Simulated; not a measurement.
ZnSnN2 (space group Pna2_1)

```
CELL_PARAMETERS angstrom
      5.90561     0.00000     0.00000
      0.00000     6.80455     0.00000
      0.00000     0.00000     5.53722
ATOMIC_POSITIONS crystal
  Zn 0.58297 0.87498 0.99893
  Zn 0.41703 0.12502 0.49893
  Zn 0.91703 0.37498 0.49893
  Zn 0.08297 0.62502 0.99893
  Sn 0.58738 0.37502 0.99933
  Sn 0.41262 0.62498 0.49933
  Sn 0.91262 0.87502 0.49933
  Sn 0.08738 0.12498 0.99933
  N  0.58249 0.37401 0.37828
  N  0.41751 0.62599 0.87828
  N  0.91751 0.87401 0.87828
  N  0.08249 0.12599 0.37828
  N  0.58027 0.87608 0.37345
  N  0.41973 0.12392 0.87345
  N  0.91973 0.37608 0.87345
  N  0.08027 0.62392 0.37345
```

The volume is varied about the relaxed value V₀ at fixed cell shape. The atoms relax within the cell's symmetry.

All values below come from PBE (plane waves to 420 eV, PAW, scalar-relativistic). k mesh 5×4×5 (Γ-centred), Fermi-Dirac smearing 0.05 eV. Energies are smeared free energies. Stress and pressure are positive under compression. This structure of ZnSnN2 comes from the Materials Project and wasn't matched to a measured cell, so whether it has been observed is unchecked. ZnSnN2 was relaxed with its symmetry unable to fall. The zero of ΔE is the relaxed starting cell.

Problem. Give the computed ΔE (meV/atom) and P (GPa) at V/V₀ = 0.900, 0.933, 0.983, 1.033, 1.067, 1.100.

Solution. 
| V/V₀ | ΔE (meV/atom) | P (GPa) |
|---|---|---|
| 0.900 | 69.7 | 17.7 |
| 0.933 | 28.9 | 10.7 |
| 0.983 | 1.6 | 2.3 |
| 1.033 | 6.0 | -4.0 |
| 1.067 | 22.6 | -7.3 |
| 1.100 | 47.9 | -10.1 |

(Under strain, the slope of the energy per volume gives the stress and its curvature an elastic modulus.)
